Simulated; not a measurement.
Formation energies at 0 K from PBEsol (plane waves, PAW), against the elements in the same set-up, with no fitted corrections:

```
phase                                                      ΔH_f (eV/atom)
---------------------------------------------------------  --------------
TiAl, CsCl type                                                    -0.263
Ti3Al, P6_3/mmc (Al on 2c, Ti on 6h)                               -0.275
Al4C3, R-3m (Al on 6c, Al on 6c, C on 6c, C on 3a)                 -0.093
TiAl3, Cu3Au type                                                  -0.372
TiC, rock salt                                                     -0.908
TiAl2, Cmmm (Ti on 4i, Al on 2b, Al on 2d, Al on 4j)               -0.429
Ti2AlC, P6_3/mmc (Ti on 4f, Al on 2d, C on 2a)                     -0.753
Ti2C, Fd-3m (Ti on 32e, C on 16d)                                  -0.708
Ti3AlC2, P6_3/mmc (Ti on 4f, Ti on 2a, Al on 2b, C on 4f)          -0.830
```

**Question.** Is Ti3AlC2, P6_3/mmc (Ti on 4f, Ti on 2a, Al on 2b, C on 4f) stable against these phases and the elements?

**Answer.** The lowest competing mixture is 0.67 Ti2AlC + 0.33 TiC (fractions of atoms) at -0.805 eV/atom, so it lies 25 meV/atom below it and is stable within this set. The full set behind this holds at least three quarters of the ordered compounds of these elements in the selection from the Crystallography Open Database that was checked; others could change the result.

Not the usual ambient phase: TiAl, CsCl type. Standing as an ambient phase not checked: Ti3AlC2, P6_3/mmc (Ti on 4f, Ti on 2a, Al on 2b, C on 4f); Al4C3, R-3m (Al on 6c, Al on 6c, C on 6c, C on 3a); TiAl3, Cu3Au type; TiAl2, Cmmm (Ti on 4i, Al on 2b, Al on 2d, Al on 4j); Ti2AlC, P6_3/mmc (Ti on 4f, Al on 2d, C on 2a); Ti2C, Fd-3m (Ti on 32e, C on 16d). Unstable at this level: TiAl, CsCl type. All cells were relaxed under the symmetry of their starts (and spin orders); stability against distortions was not tested throughout. Rows with no word on spin ran without spin polarisation.

Potentials: the later of the program's two PAW sets.

Formation energies count from the lowest solids of the elements computed at the same level, not from gases.
